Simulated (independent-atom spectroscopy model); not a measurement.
X-ray reflectivity of TaN / GaAs

Calculated: specular X-ray reflectivity by Parratt recursion with Névot-Croce roughness and Henke factors; no beam divergence or background; θ is the grazing angle of incidence, not 2θ. Photon energy 8047.8 eV; layers from the top.

```tsv
layer	density (g/cm³)	thickness (nm)	roughness of its top (nm)
TaN	12.68	1.9	0.45
GaAs	5.32	substrate	0.43
```

```
θ (°)  log₁₀ R
  0.1    -0.02
 0.15    -0.03
  0.2    -0.04
 0.25    -0.06
  0.3    -0.12
 0.35    -0.66
  0.4    -0.93
 0.45    -1.12
  0.5    -1.28
 0.55    -1.41
  0.6    -1.53
 0.65    -1.64
  0.7    -1.75
 0.75    -1.85
  0.8    -1.95
 0.85    -2.04
  0.9    -2.13
 0.95    -2.23
    1    -2.32
 1.05    -2.41
  1.1    -2.50
 1.15    -2.59
  1.2    -2.69
 1.25    -2.78
  1.3    -2.88
 1.35    -2.98
  1.4    -3.08
 1.45    -3.18
  1.5    -3.29
 1.55    -3.40
  1.6    -3.51
 1.65    -3.62
  1.7    -3.74
 1.75    -3.87
  1.8    -4.00
 1.85    -4.13
  1.9    -4.27
 1.95    -4.42
    2    -4.58
 2.05    -4.74
  2.1    -4.91
 2.15    -5.09
  2.2    -5.28
 2.25    -5.47
  2.3    -5.64
 2.35    -5.78
  2.4    -5.88
 2.45    -5.91
  2.5    -5.90
 2.55    -5.88
```

The reflectivity stays below one half from 0.35° on. Away from its ends the grid shows 1 minimum deeper than 0.02 in log₁₀ R, and log₁₀ R is -5.9 at 2.55°.
